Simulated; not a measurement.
Input:

Input:
```yaml
crystal:
  lattice:
    - [3.7232599255, 0.0, 0.0]
    - [0.0, 3.7232599255, 0.0]
    - [0.0, 0.0, 8.3446576623]
  atoms:
    - { symbol: Zr, position: [0.0, 0.5, 0.7385488143] }
    - { symbol: Zr, position: [0.5, 0.0, 0.2614511857] }
    - { symbol: Ge, position: [0.0, 0.0, 0.0] }
    - { symbol: Ge, position: [0.5, 0.5, 0.0] }
    - { symbol: Se, position: [0.5, 0.0, 0.6225966027] }
    - { symbol: Se, position: [0.0, 0.5, 0.3774033973] }
kpoints:
  mp_grid: { grid: [11, 11, 5] }
hamiltonian:
  xc: r2scan
  pseudopotentials: { kind: paw }
scf:
  occupations: { method: gaussian, width: 0.05 }
relax:
  f_tol: 0.01
  max_steps: 60
  cell: { stress_tol: 0.015 }
output: { eigenvalues: true }
```

Output (shortened):

```
Pseudopotential: Zr, paw, valence charge 12
Pseudopotential: Ge, paw, valence charge 14
Pseudopotential: Se, paw, valence charge 16
Functional definition: r2SCAN
Crystal: 6 atoms, lattice volume = 115.679 Å³
Basis set: ecut = 500 eV, 2967 PW (Γ), exchange–correlation on 120×120×256 points (64 copies of the dense FFT grid, shifted against one another)
Bands: 51, of which v1, the nominal top of the filled ones, is band 42 counted from 1 (41 counted from 0)
Symmetry: 16 space group operations
Space group: P4/nmm (ITA 129), of the structure as read, at distance tolerance 4.9e-5 Å
k-points: 63 of 605
SCF 1 converged in 8 iterations: F = -27959.199916 eV  dr2 = 2.25e-8
relax step   1: F+E_penalty+E_count = -27959.19991610 eV  Δ(F+E_penalty+E_count) = +0.000e0 eV  max|allowed force component| = 1.648e-2 eV/Å  Δτ_max = 0.0000 Å  P = +0.005 GPa  Ω = 115.679 Å³  (8 SCF iters, dr2 threshold 1.00e-7 eV, accepted)
Crystal: 6 atoms, lattice volume = 115.752 Å³
SCF 2 converged in 6 iterations: F = -27959.199814 eV  dr2 = 2.58e-8
relax step   2: F+E_penalty+E_count = -27959.19981358 eV  Δ(F+E_penalty+E_count) = +1.025e-4 eV  max|allowed force component| = 4.022e-2 eV/Å  Δτ_max = 0.0047 Å  P = -0.044 GPa  Ω = 115.752 Å³  energy of the carried Pulay correction = -2.452e-5 eV  (6 SCF …
Crystal: 6 atoms, lattice volume = 115.699 Å³
the search or the solves at the SCF's close seem to have found levels that the self-consistency loop had missed (the run counts 1) …
SCF 3 converged in 11 iterations: F = -27959.200027 eV  dr2 = 3.30e-13
relax step   3: F+E_penalty+E_count = -27959.20002735 eV  Δ(F+E_penalty+E_count) = -1.112e-4 eV  max|allowed force component| = 1.379e-3 eV/Å  Δτ_max = 0.0024 Å  P = +0.009 GPa  Ω = 115.699 Å³  energy of the carried Pulay correction = -6.524e-6 eV  (11 SCF iters, accepted)
Crystal: 6 atoms, lattice volume = 115.727 Å³
SCF 4 converged in 6 iterations: F = -27959.200019 eV  dr2 = 9.19e-10
relax step   4: F+E_penalty+E_count = -27959.20001874 eV  Δ(F+E_penalty+E_count) = +8.612e-6 eV  max|allowed force component| = 1.006e-2 eV/Å  Δτ_max = 0.0002 Å  P = -0.019 GPa  Ω = 115.727 Å³  energy of the carried Pulay correction = -1.618e-5 eV  (6 SCF …
Crystal: 6 atoms, lattice volume = 115.724 Å³
SCF 5 converged in 6 iterations: F = -27959.200032 eV  dr2 = 2.27e-9
relax step   5: F+E_penalty+E_count = -27959.20003182 eV  Δ(F+E_penalty+E_count) = -1.309e-5 eV  max|allowed force component| = 4.759e-4 eV/Å  Δτ_max = 0.0006 Å  P = -0.008 GPa  Ω = 115.724 Å³  energy of the carried Pulay correction = -1.497e-5 eV  (6 SCF …
Crystal: 6 atoms, lattice volume = 115.724 Å³
SCF 6 converged in 7 iterations: F = -27959.200051 eV  dr2 = 5.62e-13
relax step   6: F+E_penalty+E_count = -27959.20005097 eV  Δ(F+E_penalty+E_count) = -1.915e-5 eV  max|allowed force component| = 4.881e-4 eV/Å  Δτ_max = 0.0000 Å  P = -0.008 GPa  Ω = 115.724 Å³  stress off target by 9.12e-3 GPa  SCF on the basis re-selected at …
SCF converged after 7 iterations
Stability not checked: this state was not tested for a lower state beside it, because too few of the mixer's solves of this state at the end of the SCF gave a …
Free energy (F): -27959.200051 eV
Harris-Foulkes:  -27959.200051 eV  (|F-HF|=7.28e-12)
Internal energy: -27959.199181 eV  (E = F + TS)
E sigma→0 (E₀):  -27959.199616 eV
Entropy (-TS):   -0.000870 eV (-0.145 meV/atom)
Fermi energy:    13.811941 eV
--- Per-component energies (eV) ---
  E_band       = -1047.299942
  E_kinetic    = 1129.489685
  E_local      = -9735.339638  (includes V_loc(G=0)·N_el)
  E_nonlocal   = -194.059784
  E_hartree    = 4441.391549
  E_xc         = -651.333277
  E_vxc        = -775.460747  (∫ρ·V_xc dr)
  E_paw        = -13858.837141  (= ΣΔE_a)
  E_vpaw       = -397.014979  (= ΣTr[D̂ρ^β])
  E_aug_tail   = -0.000368  (compensation charges beyond the density's cutoff)
  E_vtau       = 42.302812  (kinetic-family band-sum trace: ∫τ·v_τ [+ j·A + Jᵃ·Aᵃ] dr)
  E_ewald      = -9084.479651
  E_core_change = -6.030555  (= ΣΔE_core)
  E_smearing   = -0.000870  (= −TS)
  E_closure    = 0.000000  (closes the sum)
  Σ components = -27959.200051   (vs F -27959.200051, Δ=0.00e0)
--- Forces (eV/Å), atoms counted from 1 ---
  atom   1  Zr     0.00000000     0.00000000    -0.00033498
  atom   2  Zr     0.00000000     0.00000000     0.00033498
  atom   3  Ge     0.00000000     0.00000000     0.00000000
  atom   4  Ge     0.00000000     0.00000000     0.00000000
  atom   5  Se     0.00000000     0.00000000    -0.00048811
  atom   6  Se     0.00000000     0.00000000     0.00048811
  max |Σ_I F_I| component: 5.20e-18 eV/Å
--- Stress (GPa, compression-positive) ---
       -0.009120       0.000000       0.000000
        0.000000      -0.009120       0.000000
        0.000000       0.000000      -0.004559
  P = ⅓ Tr σ = -0.0076 GPa (-0.076 kbar)
--- Band table (eV; the first three rows and the last of 63) ---
  k-point 0: bands = ["-37.7743", "-37.7739", "-35.3706", "-35.3686", "-35.3626", "-35.3615", "-35.3466", "-35.3466", "-35.3443", "-35.3443", "-35.3408", "-35.3398", "-15.1379", "-15.1048", "-15.0695", "-15.0695", "-15.0691", "-15.0691", "-11.6265", …
  k-point 1: bands = ["-37.7743", "-37.7739", "-35.3706", "-35.3686", "-35.3626", "-35.3615", "-35.3466", "-35.3466", "-35.3443", "-35.3443", "-35.3408", "-35.3398", "-15.1351", "-15.1077", "-15.0706", "-15.0706", "-15.0680", "-15.0680", "-11.6265", …
  k-point 2: bands = ["-37.7742", "-37.7740", "-35.3706", "-35.3686", "-35.3626", "-35.3615", "-35.3466", "-35.3466", "-35.3443", "-35.3443", "-35.3408", "-35.3398", "-15.1284", "-15.1143", "-15.0714", "-15.0714", "-15.0672", "-15.0672", "-11.6265", …
  k-point 62: bands = ["-37.7594", "-37.7594", "-35.3685", "-35.3685", "-35.3605", "-35.3605", "-35.3471", "-35.3471", "-35.3442", "-35.3442", "-35.3400", "-35.3400", "-15.1925", "-15.1916", "-15.1891", "-15.1884", "-15.0861", "-15.0858", "-11.4981", …
--- Relaxed structure (5 steps of the walk, 4 accepted, 1 SCFs on fresh bases) ---
  F+E_penalty+E_count = -27959.20005097 eV   max|allowed force component| = 4.881e-4 eV/Å   (the final SCF, on the basis selected at the relaxed cell)
  cell:  # Å, volume = 115.7235 Å³
    - [3.721054207794961, 0.0, 0.0]
    - [0.0, 3.721054207794961, 0.0]
    - [0.0, 0.0, 8.357756099088839]
  atoms:
    - { symbol: Zr, position: [0.0, 0.5, 0.7389230805625879] }
    - { symbol: Zr, position: [0.5, 0.0, 0.26107691943741207] }
    - { symbol: Ge, position: [0.0, 0.0, 0.0] }
    - { symbol: Ge, position: [0.5, 0.5, 0.0] }
    - { symbol: Se, position: [0.5, 0.0, 0.6227080840241606] }
    - { symbol: Se, position: [0.0, 0.5, 0.3772919159758394] }
```

Cost: around 5 core-minutes (rough) on shared cores.

The first step of the workflow began from a Materials Project structure, measured or hypothetical; the Crystallography Open Database files this formula in space group No. 129, but the cells were not matched. Its standing as an ambient phase is unchecked. Symmetry was held in the r²SCAN relaxation; its stability against distortions is not shown here. No spin polarisation was allowed. Spin–orbit coupling is left out wherever it is not named.

Potentials: the later of the program's two PAW sets.

The program is a plane-wave DFT code.
